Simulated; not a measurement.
The relaxed structure here is a generated cell of Te: the first start was made by placing the elements on the sites of a structure type, and the end was not matched to a known phase here, so it may be hypothetical. Known forms of Te include space group No. 152.

The end point of a relaxation of Te. All values below come from PBE (plane waves to 420 eV, PAW, scalar-relativistic).

```xyz
4
Lattice="4.2112 0.0000 0.0000 -2.1056 3.6470 0.0000 0.0000 0.0000 8.3962" Properties=species:S:1:pos:R:3 pbc="T T T"
Te     0.0000     0.0000     4.1981
Te     0.0000     0.0000     0.0000
Te     0.0000     2.4314     6.2971
Te     2.1056     1.2157     2.0990
```

Task: Find the space group and the Wyckoff positions (tolerance 0.01 Å).

Result: Space group P6₃/mmc (No. 194); a = 4.2112 Å, b = 4.2112 Å, c = 8.3962 Å, α = 90.00°, β = 90.00°, γ = 120.00°

```tsv
atom	site	symmetry	x	y	z
Te	2a	-3m.	0.0000	0.0000	0.0000
Te	2d	-6m2	0.6667	0.3333	0.2500
```

Task: Give the shortest distances between elements (the closest pairs, up to four, under 3.6 Å).

Result: Te–Te 3.21 Å.

```json
{
 "volume_per_atom": "32.24 Å³",
 "band_gap": "no gap (metallic)",
 "Density of states at the Fermi level": "about 0.81 states/eV/atom (0.05 eV Fermi–Dirac broadening, 13×13×6 k-mesh)"
}
```

No spin polarisation in the result.

The run could not lose the symmetry of its start, so the end can be a saddle point.

All atoms sit on sites fixed by symmetry, so only the cell could relax.
